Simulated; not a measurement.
SnS in space group Pnma (No. 62; Sn on 4c, S on 4c) under volume change, LDA (plane waves, PAW), shape and atoms relaxed at each volume.

```
V (Å³/atom)  E − E(relaxed) (meV/atom)  P (GPa)  gap on the k-mesh (eV)
-----------  -------------------------  -------  ----------------------
20.684                            31.5     5.49                    0.00
21.366                            12.9     3.27                    0.14
22.048                             3.0     1.46                    0.35
22.730                             0.0     0.00                    0.54
23.411                             2.6    -1.16                    0.71
24.093                             9.5    -2.04                    0.86
24.775                            19.6    -2.68                    0.99
```

Q: What does a third-order Birch–Murnaghan fit give for V₀, B₀ and B′?

A: V₀ = 22.73 Å³/atom, B₀ = 42.4 GPa, B′ = 6.8.

Symmetry was held in the LDA relaxation. A crystal of weakly bound layers computed without a dispersion correction: the cell and the soft elastic constants depend strongly on that. Scalar-relativistic: spin–orbit coupling is off unless named, which matters more the heavier the elements.

Potentials: the earlier of the program's two PAW sets. The files were generated under PBE; for other functionals the program regenerates the frozen cores, and for LDA and PBEsol the local potential too.
